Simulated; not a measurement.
A short materials screen. For a tunnel junction or a leaky gate film, the slowest evanescent state at the electrodes' Fermi level sets the resistance.

The yardstick is MgO. The Fermi level is put at mid-gap. Of the planes computed for each crystal, the one with the slowest decay is listed. Wanted: the thickness for 8 decades of attenuation, and how many decades a 1.0 nm film gains over the reference.

Levels of theory: plane, in the cell as filed, gap, decay constant k, slowest state: r²SCAN, complex band structure, on cells taken as filed or relaxed beforehand.

Whether these are the forms stable at ambient conditions was not checked: CsVO3 (Pbcm, oP20); Cs2S3 (Cmc2₁, oS20); Cs2NaAlF6 (R-3m, hR20). Run without spin polarisation: CsVO3 (Pbcm, oP20). Cells under pressure at the level used (negative: too large): Cs2NaAlF6 (R-3m, hR20) −3 GPa. Spin–orbit coupling is left out unless named; no shift is given for CsVO3 (Pbcm, oP20), Cs2S3 (Cmc2₁, oS20), Cs2NaAlF6 (R-3m, hR20).

The figures follow from the printed values by these rules: decades per nm = 2k × 10 Å/ln 10 = 8.686 k; thickness = 8/(decades per nm); extra decades of a 1.0 nm film = 1.0 × (row − reference).

```csv
crystal,"plane, in the cell as filed",gap on the mesh (eV),k at mid-gap (1/Å),planes computed,slowest state,decades per nm,thickness (nm),decades beyond the reference
"CsVO3 (Pbcm, oP20)",(010),3.38,0.565,1,off Γ,___,___,___
"Cs2S3 (Cmc2₁, oS20)",(001),1.64,0.354,1,off Γ,___,___,___
"MgO (rock salt), reference",(111),5.76,0.362,3,at Γ,3.144,2.54,0.0
"Cs2NaAlF6 (R-3m, hR20)",(001),7.59,0.510,1,at Γ,___,___,___
```

Q: Fill in the missing entries.

A: 
- Cs2NaAlF6 (R-3m, hR20): decades per nm: 8.686 × 0.510 = 4.430; thickness: 8/4.430 = 1.81 nm; decades beyond the reference: 1.0 × (4.430 − 3.144) = 1.3.
- CsVO3 (Pbcm, oP20): decades per nm: 8.686 × 0.565 = 4.908; thickness: 8/4.908 = 1.63 nm; decades beyond the reference: 1.0 × (4.908 − 3.144) = 1.8.
- Cs2S3 (Cmc2₁, oS20): decades per nm: 8.686 × 0.354 = 3.075; thickness: 8/3.075 = 2.60 nm; decades beyond the reference: 1.0 × (3.075 − 3.144) = −0.1.

By decades per nm (highest first): CsVO3 (Pbcm, oP20) (4.908 ± 0.29), Cs2NaAlF6 (R-3m, hR20) (4.430 ± 0.27), MgO (3.144 ± 0.19) ≈ Cs2S3 (Cmc2₁, oS20) (3.075 ± 0.18). The ± follows from allowances picked for this note (decay constant k 6 %), carried to first order and added in quadrature; ≈ joins neighbours closer than their two ± added in quadrature. On this figure 2 of 3 candidates do clearly better than the reference.

The gaps are the functional's own, as a rule smaller than measured ones, and k shrinks with them; planes not computed could decay more slowly; interface matching and symmetry filtering by the electrodes are not included. Where several phases of a formula are at hand, those over 0.1 eV/atom above the lowest were not drawn (by r²SCAN where it compared them, else by the largest value; a layered or molecular lowest phase counts only with a dispersion term); other phases could lie lower still. Crystals of Pb, Bi, Tl or Hg, those whose gap spin–orbit coupling moves by over 0.3 eV, and those of Te, I or Sb with no such test at hand were not drawn. The rows are a sample and no shortlist: familiar crystals first, some related and some not, whatever their agreement with measurement; tables with many equal figures were not kept. Limits of the draw: gap over 1 eV, no layered crystals, primitive or conventional cells alone; no unfamiliar magnets, and cubic perovskites only if shown or known to be stable. As a rule kept out of such tables: 4f compounds, open-shell compounds run without a Hubbard term, cells found unstable in the tests at hand, cells close to a higher symmetry, and runs set to a pressure or over 12 % in volume from the crystal's fullest run.
